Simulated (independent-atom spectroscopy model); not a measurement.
Electron backscattering and penetration of CrMoF₆

Material: CrMoF₆, density 4.293 g/cm³ (from a DFT-relaxed cell). Monte Carlo simulation with 6000 electron tracks, free-atom Dirac elastic cross sections and the Joy-Luo stopping power; no straggling, secondaries or channelling.

Input settings:

```yaml
task: "sem"
elements: ["Cr", "Mo", "F"]
counts: [1, 1, 6]
density: 4.293   # g/cm^3
beam_energy: [2, 5, 20]   # keV
tilt: 30   # deg
```

Beam tilt 30° from the normal.

| beam (keV) | backscatter coefficient | mean exit energy / beam energy | depth holding 99 % of tracks (nm) | median deposition depth (nm) | radius holding 90 % of exits (nm) |
| --- | --- | --- | --- | --- | --- |
| 2 | 0.26 | 0.67 | 50 | 16 | 28 |
| 5 | 0.27 | 0.67 | 210 | 64 | 120 |
| 20 | 0.28 | 0.67 | 2000 | 650 | 1300 |

Run: 0.81 s of CPU time on 1 thread of Intel(R) Xeon(R) Processor @ 2.60GHz (shared host), peak memory 0.87 GiB.
